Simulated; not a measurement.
In the unnamed program at the PBE level (PAW), NiTe2 in the CdI2 type structure (P-3m1) relaxes to a = 3.885 Å, c = 5.355 Å. Ni has 6 nearest neighbours from 2.60 Å (octahedral); Te has 3 nearest neighbours from 2.60 Å (trigonal pyramidal). Against the elements it lies at -0.22 eV/atom, with no fitted shifts.

Electronic character: metallic (no gap).

The first step of the workflow began from a Materials Project structure, measured or hypothetical; the Crystallography Open Database files this formula in space group No. 164, but the cells were not matched. Its standing as an ambient phase is unchecked. The cell was relaxed with PBE under the symmetry of its start; whether a distortion lowers the energy is not shown. The run is not spin-polarised. A crystal of weakly bound layers computed without a dispersion correction: the cell and the soft elastic constants depend strongly on that. The references are the lowest solids computed at this level, not always the standard phases. Scalar-relativistic: spin–orbit coupling is off unless named, which matters more the heavier the elements.

Potentials: the earlier of the program's two PAW sets.
